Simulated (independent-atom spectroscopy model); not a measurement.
## Angle-resolved photoemission from 2.3 nm AlN on Si

Simulated: angle-resolved photoelectron peak ratio of a uniform film on a substrate, with effective attenuation lengths from TPP-2M inelastic mean free paths (nominal band gaps) corrected for elastic scattering by the single-scattering albedo, Dirac-Hartree-Slater cross sections, magic-angle geometry in the dipole approximation. Angles are from the surface normal. Film AlN (3.15 g/cm³) on Si (2.33 g/cm³), photon energy 1486.7 eV, peaks N 1s (film) and Si 2s (substrate).

Attenuation lengths: 2.28 nm for the film peak in the film, 2.72 nm for the substrate peak in the film and 2.75 nm in the substrate.

The ratio is R = R∞·[1 − exp(−d/(L_f cos θ))]/exp(−d/(L_s cos θ)), with L_f and L_s the first two lengths and R∞ = 1.444 the ratio of the bulk signals, which holds the third.

```csv
emission angle (°),film/substrate ratio
0,2.13
10,2.18
20,2.33
30,2.63
40,3.18
45,3.62
50,4.25
55,5.21
```
